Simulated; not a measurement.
Input file for the program:

Input:
```yaml
crystal:
  lattice:
    - [-1.8864714641, 1.8864714641, 2.6554464897]
    - [1.8864714641, -1.8864714641, 2.6554464897]
    - [1.8864714641, 1.8864714641, -2.6554464897]
  atoms:
    - { symbol: Na, position: [0.0, 0.0, 0.0] }
kpoints:
  mp_grid: { grid: [15, 15, 15] }
hamiltonian:
  xc: r2scan
  pseudopotentials: { kind: paw }
scf:
  occupations: { method: gaussian, width: 0.1 }
relax:
  f_tol: 0.01
  max_steps: 60
  cell: { stress_tol: 0.004 }
output: { eigenvalues: true }
```

Output (shortened):

```
Pseudopotential: Na, paw, valence charge 9
Functional definition: r2SCAN
Crystal: 1 atoms, lattice volume = 37.801 Å³
Basis set: ecut = 500 eV, 941 PW (Γ), exchange–correlation on 120×120×120 points (64 copies of the dense FFT grid, shifted against one another)
Bands: 9, of which v1, the nominal top of the filled ones, is band 5 counted from 1 (4 counted from 0)
Symmetry: 16 space group operations
Space group: I4/mmm (ITA 139), of the structure as read, at distance tolerance 3.4e-5 Å
k-points: 288 of 3375
SCF iter   1: F=—  HF=-1488.619268 eV  |F-HF|=—  |Δ(HF+E_count)|=         —  Δρ=7.15e-3  dr2=8.57e-3  dr2_τ=1.19e-4  ethr=1.77e-3  ⟨swp⟩=5.0  Hψ=16955  notcnv=0
preconditioner: auto → none
SCF iter   2: F=—  HF=-1488.614098 eV  |F-HF|=—  |Δ(HF+E_count)|=   5.17e-3  Δρ=2.34e-3  dr2=1.09e-3  dr2_τ=3.09e-4  ethr=9.52e-5  ⟨swp⟩=2.0  Hψ=7333  notcnv=0  defer=108
SCF iter   3: F=—  HF=-1488.614346 eV  |F-HF|=—  |Δ(HF+E_count)|=   2.49e-4  Δρ=5.00e-4  dr2=4.89e-5  dr2_τ=1.24e-5  ethr=1.21e-5  ⟨swp⟩=2.0  Hψ=3787  notcnv=0  defer=108
SCF iter   4: F=—  HF=-1488.614420 eV  |F-HF|=—  |Δ(HF+E_count)|=   7.35e-5  Δρ=1.44e-5  dr2=6.73e-8  dr2_τ=2.01e-8  ethr=5.44e-7  ⟨swp⟩=2.6  Hψ=3804  notcnv=0  defer=108
iter 5 did not close the SCF: its close was put off for the readings that it lacked (scf_convergence_deferred on its scf_iter line)
SCF iter   5: F=-1488.614419 eV  HF=-1488.614419 eV  |F-HF|=6.18e-9  |Δ(HF+E_count)|=   8.46e-8  Δρ=2.72e-6  dr2=1.85e-9  dr2_τ=3.60e-10  ethr=7.48e-10  ⟨swp⟩=2.0  Hψ=3516  notcnv=0  defer=108
SCF iter   6: F=-1488.614419 eV  HF=-1488.614419 eV  |F-HF|=7.21e-11  |Δ(HF+E_count)|=   6.89e-9  Δρ=3.06e-7  dr2=4.49e-11  dr2_τ=7.54e-13  ethr=2.05e-11  ⟨swp⟩=2.6  Hψ=9124  notcnv=0
SCF 1 converged in 6 iterations: F = -1488.614419 eV  dr2 = 4.49e-11
relax step   1: F+E_penalty+E_count = -1488.61441945 eV  Δ(F+E_penalty+E_count) = +0.000e0 eV  max|allowed force component| = 0.000e0 eV/Å  Δτ_max = 0.0000 Å  P = -0.008 GPa  Ω = 37.801 Å³  (6 SCF iters, dr2 threshold 1.00e-7 eV, accepted)
Crystal: 1 atoms, lattice volume = 37.793 Å³
iter 1 solved again at ethr=7.81e-11 eV; its pass at ethr=3.10e-3 eV (dr2=7.03e-9 eV) is discarded
SCF iter   1: F=—  HF=-1488.614420 eV  |F-HF|=—  |Δ(HF+E_count)|=         —  Δρ=2.45e-6  dr2=1.46e-9  dr2_τ=9.31e-8  ethr=7.81e-11  ⟨swp⟩=3.2  Hψ=24106  notcnv=0
preconditioner: auto → none
SCF iter   2: F=—  HF=-1488.614420 eV  |F-HF|=—  |Δ(HF+E_count)|=   4.64e-7  Δρ=2.04e-6  dr2=7.82e-10  dr2_τ=6.42e-11  ethr=1.62e-11  ⟨swp⟩=2.5  Hψ=4067  notcnv=0
SCF iter   3: F=-1488.614420 eV  HF=-1488.614420 eV  |F-HF|=5.57e-11  |Δ(HF+E_count)|=  3.98e-11  Δρ=1.13e-6  dr2=2.67e-10  dr2_τ=3.66e-11  ethr=3.77e-12  ⟨swp⟩=2.0  Hψ=8618  notcnv=0
SCF 2 converged in 3 iterations: F = -1488.614420 eV  dr2 = 2.67e-10
relax step   2: F+E_penalty+E_count = -1488.61442042 eV  Δ(F+E_penalty+E_count) = -9.648e-7 eV  max|allowed force component| = 0.000e0 eV/Å  Δτ_max = 0.0000 Å  P = -0.007 GPa  Ω = 37.793 Å³  energy of the carried Pulay correction = +3.854e-7 eV  (3 SCF iters, …
Crystal: 1 atoms, lattice volume = 37.744 Å³
iter 1 solved again at ethr=3.32e-9 eV; its pass at ethr=3.10e-3 eV (dr2=2.99e-7 eV) is discarded
SCF iter   1: F=—  HF=-1488.614402 eV  |F-HF|=—  |Δ(HF+E_count)|=         —  Δρ=1.52e-5  dr2=6.76e-8  dr2_τ=4.51e-6  ethr=3.32e-9  ⟨swp⟩=3.1  Hψ=24194  notcnv=0
preconditioner: auto → none
SCF iter   2: F=—  HF=-1488.614425 eV  |F-HF|=—  |Δ(HF+E_count)|=   2.27e-5  Δρ=1.38e-5  dr2=3.80e-8  dr2_τ=3.74e-9  ethr=7.51e-10  ⟨swp⟩=2.5  Hψ=4068  notcnv=0
SCF iter   3: F=—  HF=-1488.614425 eV  |F-HF|=—  |Δ(HF+E_count)|=   9.68e-9  Δρ=7.62e-6  dr2=1.30e-8  dr2_τ=1.98e-9  ethr=4.22e-10  ⟨swp⟩=2.0  Hψ=3897  notcnv=0
SCF iter   4: F=—  HF=-1488.614425 eV  |F-HF|=—  |Δ(HF+E_count)|=   1.04e-8  Δρ=3.78e-6  dr2=2.51e-9  dr2_τ=1.20e-10  ethr=1.45e-10  ⟨swp⟩=2.0  Hψ=3901  notcnv=0
SCF iter   5: F=—  HF=-1488.614425 eV  |F-HF|=—  |Δ(HF+E_count)|=  4.27e-11  Δρ=1.67e-6  dr2=5.04e-10  dr2_τ=3.23e-11  ethr=2.79e-11  ⟨swp⟩=2.6  Hψ=3934  notcnv=0
SCF iter   6: F=-1488.614425 eV  HF=-1488.614425 eV  |F-HF|=5.23e-11  |Δ(HF+E_count)|=  1.36e-10  Δρ=7.22e-7  dr2=9.63e-11  dr2_τ=7.92e-12  ethr=2.76e-12  ⟨swp⟩=4.0  Hψ=7255  notcnv=0
SCF 3 converged in 6 iterations: F = -1488.614425 eV  dr2 = 9.63e-11
relax step   3: F+E_penalty+E_count = -1488.61442498 eV  Δ(F+E_penalty+E_count) = -4.567e-6 eV  max|allowed force component| = 0.000e0 eV/Å  Δτ_max = 0.0000 Å  P = +0.003 GPa  Ω = 37.744 Å³  energy of the carried Pulay correction = +2.837e-6 eV  (6 SCF iters, …
Crystal: 1 atoms, lattice volume = 37.741 Å³
iter 1 solved again at ethr=1.26e-10 eV; its pass at ethr=3.10e-3 eV (dr2=1.13e-8 eV) is discarded
SCF iter   1: F=—  HF=-1488.614425 eV  |F-HF|=—  |Δ(HF+E_count)|=         —  Δρ=3.22e-6  dr2=3.30e-9  dr2_τ=2.02e-7  ethr=1.26e-10  ⟨swp⟩=3.0  Hψ=24415  notcnv=0
preconditioner: auto → none
SCF iter   2: F=—  HF=-1488.614425 eV  |F-HF|=—  |Δ(HF+E_count)|=   9.89e-7  Δρ=1.71e-6  dr2=9.08e-10  dr2_τ=2.06e-10  ethr=3.66e-11  ⟨swp⟩=2.5  Hψ=4069  notcnv=0
SCF iter   3: F=—  HF=-1488.614425 eV  |F-HF|=—  |Δ(HF+E_count)|=   2.07e-9  Δρ=7.53e-7  dr2=2.00e-10  dr2_τ=2.42e-11  ethr=1.01e-11  ⟨swp⟩=2.6  Hψ=3859  notcnv=0
SCF iter   4: F=-1488.614425 eV  HF=-1488.614425 eV  |F-HF|=1.52e-11  |Δ(HF+E_count)|=  2.36e-10  Δρ=1.00e-7  dr2=1.04e-12  dr2_τ=1.38e-12  ethr=1.79e-12  ⟨swp⟩=4.0  Hψ=7279  notcnv=0
SCF 4 converged in 4 iterations: F = -1488.614425 eV  dr2 = 1.04e-12
relax step   4: F+E_penalty+E_count = -1488.61442550 eV  Δ(F+E_penalty+E_count) = -5.113e-7 eV  max|allowed force component| = 0.000e0 eV/Å  Δτ_max = 0.0000 Å  P = +0.004 GPa  Ω = 37.741 Å³  energy of the carried Pulay correction = +3.012e-6 eV  (4 SCF iters, …
Crystal: 1 atoms, lattice volume = 37.741 Å³
iter 1 solved again at ethr=3.45e-9 eV; its pass at ethr=3.10e-3 eV (dr2=3.10e-7 eV) is discarded
SCF iter   1: F=—  HF=-1488.614396 eV  |F-HF|=—  |Δ(HF+E_count)|=         —  Δρ=1.54e-5  dr2=8.76e-8  dr2_τ=6.22e-6  ethr=3.45e-9  ⟨swp⟩=3.0  Hψ=24438  notcnv=0
preconditioner: auto → none
SCF iter   2: F=—  HF=-1488.614427 eV  |F-HF|=—  |Δ(HF+E_count)|=   3.03e-5  Δρ=8.92e-6  dr2=2.67e-8  dr2_τ=6.88e-9  ethr=9.74e-10  ⟨swp⟩=2.5  Hψ=4068  notcnv=0
SCF iter   3: F=—  HF=-1488.614427 eV  |F-HF|=—  |Δ(HF+E_count)|=   7.59e-8  Δρ=2.41e-6  dr2=2.42e-9  dr2_τ=1.51e-10  ethr=2.97e-10  ⟨swp⟩=2.1  Hψ=3866  notcnv=0
SCF iter   4: F=-1488.614427 eV  HF=-1488.614427 eV  |F-HF|=3.55e-10  |Δ(HF+E_count)|=   2.15e-9  Δρ=6.09e-7  dr2=2.94e-11  dr2_τ=3.33e-11  ethr=1.85e-12  ⟨swp⟩=3.0  Hψ=9575  notcnv=0
SCF 5 converged in 4 iterations: F = -1488.614427 eV  dr2 = 2.94e-11
relax step   5: F+E_penalty+E_count = -1488.61442681 eV  Δ(F+E_penalty+E_count) = -1.312e-6 eV  max|allowed force component| = 0.000e0 eV/Å  Δτ_max = 0.0000 Å  P = +0.004 GPa  Ω = 37.741 Å³  energy of the carried Pulay correction = +2.992e-6 eV  (4 SCF iters, …
Crystal: 1 atoms, lattice volume = 37.752 Å³
iter 1 solved again at ethr=3.13e-10 eV; its pass at ethr=3.10e-3 eV (dr2=2.82e-8 eV) is discarded
SCF iter   1: F=—  HF=-1488.614424 eV  |F-HF|=—  |Δ(HF+E_count)|=         —  Δρ=4.86e-6  dr2=6.92e-9  dr2_τ=4.72e-7  ethr=3.13e-10  ⟨swp⟩=3.1  Hψ=24359  notcnv=0
preconditioner: auto → none
SCF iter   2: F=—  HF=-1488.614426 eV  |F-HF|=—  |Δ(HF+E_count)|=   2.30e-6  Δρ=3.44e-6  dr2=2.79e-9  dr2_τ=4.00e-10  ethr=7.69e-11  ⟨swp⟩=2.5  Hψ=4068  notcnv=0
SCF iter   3: F=—  HF=-1488.614426 eV  |F-HF|=—  |Δ(HF+E_count)|=   2.78e-9  Δρ=1.55e-6  dr2=7.18e-10  dr2_τ=1.14e-10  ethr=3.10e-11  ⟨swp⟩=2.5  Hψ=3880  notcnv=0
SCF iter   4: F=-1488.614426 eV  HF=-1488.614426 eV  |F-HF|=1.39e-11  |Δ(HF+E_count)|=  8.67e-10  Δρ=4.84e-7  dr2=3.98e-11  dr2_τ=4.26e-12  ethr=1.00e-12  ⟨swp⟩=3.0  Hψ=9858  notcnv=0
SCF 6 converged in 4 iterations: F = -1488.614426 eV  dr2 = 3.98e-11
relax step   6: F+E_penalty+E_count = -1488.61442649 eV  Δ(F+E_penalty+E_count) = +3.205e-7 eV  max|allowed force component| = 0.000e0 eV/Å  Δτ_max = 0.0000 Å  P = +0.002 GPa  Ω = 37.752 Å³  energy of the carried Pulay correction = +2.442e-6 eV  (4 SCF iters, …
Crystal: 1 atoms, lattice volume = 37.752 Å³
iter 1 solved again at ethr=5.25e-8 eV; its pass at ethr=3.10e-3 eV (dr2=4.73e-6 eV) is discarded
SCF iter   1: F=—  HF=-1488.614428 eV  |F-HF|=—  |Δ(HF+E_count)|=         —  Δρ=3.07e-5  dr2=6.38e-9  dr2_τ=1.41e-9  ethr=5.25e-8  ⟨swp⟩=3.6  Hψ=24218  notcnv=0
preconditioner: auto → none
SCF iter   2: F=—  HF=-1488.614426 eV  |F-HF|=—  |Δ(HF+E_count)|=   1.94e-6  Δρ=1.53e-5  dr2=1.58e-9  dr2_τ=2.82e-8  ethr=7.09e-11  ⟨swp⟩=2.1  Hψ=4005  notcnv=0
SCF iter   3: F=—  HF=-1488.614425 eV  |F-HF|=—  |Δ(HF+E_count)|=   1.25e-6  Δρ=4.89e-7  dr2=4.39e-11  dr2_τ=2.28e-11  ethr=1.75e-11  ⟨swp⟩=2.0  Hψ=3910  notcnv=0
SCF iter   4: F=—  HF=-1488.614425 eV  |F-HF|=—  |Δ(HF+E_count)|=  8.31e-10  Δρ=2.20e-7  dr2=1.43e-11  dr2_τ=2.91e-12  ethr=4.88e-13 (applied; sched 1.00e-12)  ⟨swp⟩=2.0  Hψ=3910  notcnv=0
SCF iter   5: F=—  HF=-1488.614425 eV  |F-HF|=—  |Δ(HF+E_count)|=  1.98e-10  Δρ=5.77e-8  dr2=7.50e-13  dr2_τ=5.34e-13  ethr=1.59e-13 (applied; sched 1.00e-12)  ⟨swp⟩=2.0  Hψ=3910  notcnv=0
SCF iter   6: F=—  HF=-1488.614425 eV  |F-HF|=—  |Δ(HF+E_count)|=  2.50e-11  Δρ=2.53e-8  dr2=1.90e-13  dr2_τ=4.93e-14  ethr=1.00e-12  ⟨swp⟩=4.2  Hψ=7715  notcnv=0
SCF iter   7: F=-1488.614425 eV  HF=-1488.614425 eV  |F-HF|=2.27e-13  |Δ(HF+E_count)|=  2.73e-12  Δρ=1.95e-9  dr2=1.07e-15  dr2_τ=2.89e-16  ethr=1.00e-12  ⟨swp⟩=4.3  Hψ=7705  notcnv=0
SCF 7 converged in 7 iterations: F = -1488.614425 eV  dr2 = 1.07e-15
relax step   7: F+E_penalty+E_count = -1488.61442462 eV  Δ(F+E_penalty+E_count) = +1.872e-6 eV  max|allowed force component| = 0.000e0 eV/Å  Δτ_max = 0.0000 Å  P = +0.001 GPa  Ω = 37.752 Å³  stress off target by 1.84e-3 GPa  SCF on the basis re-selected at …
basis re-selected at this cell: Δ(F+E_penalty+E_count) = +1.872e-6 eV, ΔP =  0.000 GPa vs the last step
SCF converged after 7 iterations
Free energy (F): -1488.614425 eV
Harris-Foulkes:  -1488.614425 eV  (|F-HF|=2.27e-13)
Internal energy: -1488.611798 eV  (E = F + TS)
E sigma→0 (E₀):  -1488.613111 eV
Entropy (-TS):   -0.002626 eV (-2.626 meV/atom)
Fermi energy:    1.674421 eV
--- Per-component energies (eV) ---
  E_band       = -252.873910
  E_kinetic    = 120.108555
  E_local      = -1450.998189  (includes V_loc(G=0)·N_el)
  E_nonlocal   = 115.897285
  E_hartree    = 531.989653
  E_xc         = -35.720972
  E_vxc        = -53.761428  (∫ρ·V_xc dr)
  E_paw        = -267.752031  (= ΣΔE_a)
  E_vpaw       = -52.945380  (= ΣTr[D̂ρ^β])
  E_aug_tail   = -0.000001  (compensation charges beyond the density's cutoff)
  E_vtau       = 4.845943  (kinetic-family band-sum trace: ∫τ·v_τ [+ j·A + Jᵃ·Aᵃ] dr)
  E_ewald      = -502.109831
  E_core_change = -0.026267  (= ΣΔE_core)
  E_smearing   = -0.002626  (= −TS)
  E_closure    =  0.000000  (closes the sum)
  Σ components = -1488.614425   (vs F -1488.614425, Δ=0.00e0)
  [band-id]    e_kinetic+e_local+e_nonlocal+2·e_hartree+e_vxc+e_vpaw+e_augmentation_tail+e_vtau = -252.873910   (vs E_band -252.873910, Δ=-1.94e-8)
--- Forces (eV/Å), atoms counted from 1 ---
  atom   1  Na     0.00000000     0.00000000     0.00000000
  max |Σ_I F_I| component: 0.0 eV/Å
--- Stress (GPa, compression-positive) ---
        0.001271       0.000000       0.000000
        0.000000       0.001271       0.000000
        0.000000       0.000000       0.001841
  P = ⅓ Tr σ = 0.0015 GPa (0.015 kbar)
--- Band table (eV; the first three rows and the last of 288) ---
  k-point 0: bands = ["-53.8440", "-24.2384", "-24.2384", "-24.2384", "-1.7786", "13.5052", "13.5052", "13.5062", "14.6366"]
  k-point 1: bands = ["-53.8439", "-24.2399", "-24.2390", "-24.2390", "-1.6743", "12.5391", "12.8869", "12.8876", "14.8040"]
  k-point 2: bands = ["-53.8437", "-24.2439", "-24.2405", "-24.2405", "-1.3627", "11.3615", "11.9445", "11.9450", "13.4674"]
  k-point 287: bands = ["-53.8418", "-24.2698", "-24.2514", "-24.2506", "3.5605", "4.2535", "7.6694", "9.4097", "9.6974"]
--- Relaxed structure (6 steps of the walk, 6 accepted, 1 SCFs on fresh bases) ---
  F+E_penalty+E_count = -1488.61442462 eV   max|allowed force component| = 0.000e0 eV/Å   (the final SCF, on the basis selected at the relaxed cell)
  cell:  # Å, volume = 37.7523 Å³
    - [-1.8828904096013162, 1.8828904096013162, 2.6621532386282505]
    - [1.8828904096013162, -1.8828904096013162, 2.6621532386282505]
    - [1.8828904096013162, 1.8828904096013162, -2.6621532386282505]
  atoms:
    - { symbol: Na, position: [0.0, 0.0, 0.0] }
```

Cost: about 80 core-seconds (a rough figure) on shared cores.

Space group Fm-3m (fcc (Cu type)). This is a known high-pressure phase of the composition, computed here at zero pressure and temperature. The r²SCAN relaxation kept the symmetry of its start; whether a distortion lowers the energy is not shown. Point labels and valley counts follow the cell and symmetry of the run, lower than the named group.

Potentials: the later of the program's two PAW sets.

The program is a plane-wave DFT code.
